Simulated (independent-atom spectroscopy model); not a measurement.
Electron backscattering and penetration of SmMgPd

Material: SmMgPd, density 6.954 g/cm³ (from a DFT-relaxed cell). Monte Carlo simulation with 6000 electron tracks, free-atom Dirac elastic cross sections and the Joy-Luo stopping power; no straggling, secondaries or channelling.

Beam tilt 60° from the normal.

```
beam (keV)  backscatter coefficient  mean exit energy / beam energy  depth holding 99 % of tracks (nm)  median deposition depth (nm)  radius holding 90 % of exits (nm)
         3                     0.54                            0.76                                 68                            16                                 41
        15                     0.57                            0.80                                780                           200                                440
        25                     0.59                            0.81                               1700                           460                               1000
```

Run: 0.75 s of CPU time on 1 thread of Intel(R) Xeon(R) Processor @ 2.60GHz (shared host), peak memory 0.87 GiB.
